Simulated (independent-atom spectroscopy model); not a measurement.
## Simulated characterisation of NaMoO₂

Density 5.304 g/cm³ (from a DFT-relaxed cell); formula mass 151 g/mol; mass fractions Na 15.2 %, Mo 63.6 %, O 21.2 %.

**Core-loss edges.** Simulated for a thin specimen: atoms × partial cross section (first Born approximation, Dirac-Hartree-Slater continuum), single scattering, no white lines or giant resonances. Listed are K, p, d and f edges from 35 to 3200 eV; where a pair is split by more than 0.35 of the window only the lower edge is given, and overlap of windows is ignored.

Conditions: 300 keV beam, collection semi-angle 10 mrad, window 50 eV.

| edge (eV) | assignment | relative intensity | cross section (b) |
| --- | --- | --- | --- |
| 36 | Mo N2,3 | 100.0 | 92800 |
| 228 | Mo M4,5 | 8.9 | 8300 |
| 394 | Mo M3 | 1.1 | 1020 |
| 532 | O K | 1.6 | 733 |
| 1071 | Na K | 0.15 | 139 |
| 2520 | Mo L3 | 0.031 | 28.6 |

**Photon attenuation.** Calculated by the mixture rule from the Elam, Ravel and Sieber tables (narrow beam).

```tsv
hν (keV)	μ/ρ (cm²/g)	half-value layer (mm)	photo (%)	coherent (%)	incoherent (%)
4.34	542.4	0.00241	99.4	0.6	0.0
5.12	351.9	0.00371	99.2	0.8	0.0
7.49	127.2	0.0103	98.3	1.6	0.1
8.048	104.9	0.0125	98.1	1.8	0.1
30	18.05	0.0724	97.2	2.1	0.7
50	4.563	0.286	93.3	3.8	2.9
80	1.310	0.997	84.2	5.9	10.0
122.1	0.4785	2.73	66.8	7.6	25.6
300	0.1260	10.4	18.5	5.4	76.1
```

**Photoelectron survey.** Simulated survey. Each area is atoms × Dirac-Hartree-Slater cross section × dipole angular factor (unpolarised light) × TPP-2M mean free path, with flat transmission and tabulated elemental binding energies, so there are no chemical shifts. The TPP-2M gap parameter is set to 0, which shortens the paths if the solid is an insulator. Listed are full shells bound by more than 14 eV, with kinetic energy above 150 eV and area above 1 % of the strongest (a doublet is listed only if both partners pass the cuts on binding and kinetic energy, and then whole if its stronger partner passes 1 %); Auger lines and the 2s levels of N, O and F are left out, and shallow levels are bands in real solids.

Conditions: photon energy 1253.6 eV, 54.7° between source and analyser.

Peaks as binding energy (eV) (assignment, relative intensity): 30.5 (Na 2p, 4.2), 35.5 (Mo 4p3/2, 14.8), 37.6 (Mo 4p1/2, 7.6), 63.2 (Mo 4s, 7.2), 63.5 (Na 2s, 7.7), 227.9 (Mo 3d5/2, 100.0), 231.1 (Mo 3d3/2, 68.6), 394.0 (Mo 3p3/2, 78.6), 411.6 (Mo 3p1/2, 39.0), 506.3 (Mo 3s, 27.1), 532.0 (O 1s, 77.1), 1070.8 (Na 1s, 46.5).

**Electron mean free paths.** Computed with TPP-2M (inelastic) and free-atom Dirac partial waves (elastic, transport); the effective attenuation length for overlayers is L = λ(1 − 0.738 ω) with albedo ω = λ/(λ + λ_tr). The TPP-2M gap parameter is set to 0, which shortens the paths if the solid is an insulator. Both formulas are extrapolated above 2 keV.

TPP-2M valence count per formula unit: 19; free-electron plasmon energy 23.5 eV.

```
energy (eV)  inelastic λ (nm)  elastic (nm)  transport (nm)  albedo  attenuation length (nm)
        143             0.562         0.325           0.868   0.393                    0.399
        300             0.828         0.515            1.69   0.329                    0.627
       1200              2.20          1.19            8.73   0.201                     1.87
       2000              3.28          1.65            17.6   0.157                     2.90
       5000              6.94          3.11            68.9   0.091                     6.47
       6230              8.33          3.66            97.4   0.079                     7.85
       8000              10.3          4.40             144   0.067                     9.78
      10000              12.4          5.17             205   0.057                     11.9
```
